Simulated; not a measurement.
A starting guess for HfSi:

```yaml
crystal:
  lattice:
    - [3.61373, 0.00000, 0.00000]
    - [-1.80686, 3.12958, 0.00000]
    - [0.00000, 0.00000, 3.52682]
  atoms:
    - { symbol: Hf, position: [0.00000, 0.00000, 0.00000] }
    - { symbol: Si, position: [0.66667, 0.33333, 0.50000] }
```

**Question.** What pressure does the unnamed program at the PBE level (PAW) find here?

**Answer.** -0.5 GPa.

**Question.** Cell and atoms are relaxed under the start's symmetry. What changes?

**Answer.** The volume shrinks by 8.7 % and the energy changes by -175 meV/atom; space group P-6m2. Structure at the end of this first relaxation, on a coarse k-mesh:
```yaml
crystal:
  lattice:
    - [3.12798, 0.00000, 0.00000]
    - [-1.56399, 2.70891, 0.00000]
    - [0.00000, 0.00000, 4.29620]
  atoms:
    - { symbol: Hf, position: [0.00000, 0.00000, 0.00000] }
    - { symbol: Si, position: [0.66667, 0.33333, 0.50000] }
```

The cell is a constructed one: a structure type filled with these elements; neither database checked (COD, Materials Project) lists it. COD files the formula under space group No. 62, so this cell is another polymorph or a model. Whether it is the stable phase at ambient conditions was not checked. The cell was relaxed with PBE under the symmetry of its start; whether a distortion lowers the energy is not shown. No spin polarisation was allowed. Spin–orbit coupling is left out wherever it is not named.

Potentials: the later of the program's two PAW sets.
